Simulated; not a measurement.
# Relaxing an invented ZnIn2O4 structure

Level of theory: DFT PBE, scalar-relativistic, plane waves, PAW. Cutoff 420 eV, Gaussian smearing, Γ-centred meshes. Cell and atoms relax first on a coarse mesh, the cell is then made exact in the group found at 0.06 to 0.08 Å, and last on a converged mesh; the steps can't lower the symmetry of their start. No spin polarisation.

This trial cell of ZnIn2O4 was written down by chemical analogy (Fd-3m, No. 227). Its size is a guess.

```cif
data_structure
_symmetry_space_group_name_H-M 'Fd-3m:1'
_symmetry_Int_Tables_number 227
_cell_length_a 9.1000
_cell_length_b 9.1000
_cell_length_c 9.1000
_cell_angle_alpha 90.000
_cell_angle_beta 90.000
_cell_angle_gamma 90.000
_cell_volume 753.57
loop_
_atom_site_label
_atom_site_type_symbol
_atom_site_symmetry_multiplicity
_atom_site_Wyckoff_symbol
_atom_site_fract_x
_atom_site_fract_y
_atom_site_fract_z
_atom_site_occupancy
Zn1 Zn 8 a 0.50000 0.00000 0.50000 1
In1 In 16 d 0.12500 0.62500 0.12500 1
O1 O 32 e 0.86900 0.13100 0.13100 1
```

Energies over the elements count from the elements' standard structures at the same level (O₂ as a molecule), with no fitted energy shifts.

Q: Which structure results?

A: The symmetry stays Fd-3m (No. 227). The end has the spinel type. The volume per atom shrinks by 1.9 %, from 13.5 to 13.2 Å³. The shortest distance goes from 2.06 Å (Zn–O) to 2.05 Å (Zn–O). Conventional cell: a = 9.043 Å. Zn has 4 O at 2.05 Å; In has 6 O at 2.21 Å; around O lie 1 Zn at 2.05 Å and 3 In at 2.21 Å.

Space group Fd-3m:1 (No. 227). a = 9.043 Å, b = 9.043 Å, c = 9.043 Å, α = 90.00°, β = 90.00°, γ = 90.00°
| atom | site | symmetry | x | y | z |
| --- | --- | --- | --- | --- | --- |
| Zn | 8a | -43m | 0.5000 | 0.0000 | 0.5000 |
| In | 16d | .-3m | 0.1250 | 0.6250 | 0.1250 |
| O | 32e | .3m | 0.8689 | 0.1311 | 0.1311 |

Q: Give its energy and gap.

A: The formation energy is −1.488 eV/atom. The gap on the 6×6×6 mesh of the 14-atom cell is 1.19 eV.

A negative formation energy is needed for stability but isn't enough: competing phases decide.

The last run used Gaussian smearing of 0.02 eV. Kohn–Sham gaps at this level usually fall short of measured ones. A later test with randomly moved atoms came back to the same energy, though modes that don't fit the test's cell weren't probed.

Timing: of two of the runs behind this (PBE cell relaxation; inputs of 14 atoms), the shorter took 19 s of wall time and the longer 55 s, on one thread of Intel Xeon Platinum 8375C (Ice Lake). Launch command: `dft run input.yaml --threads 1 --pin off --max-ram 2560MiB --backend cpu --events-out ev --progress --plain --runs-dir out`. The hosts were shared, and the program was a development build.
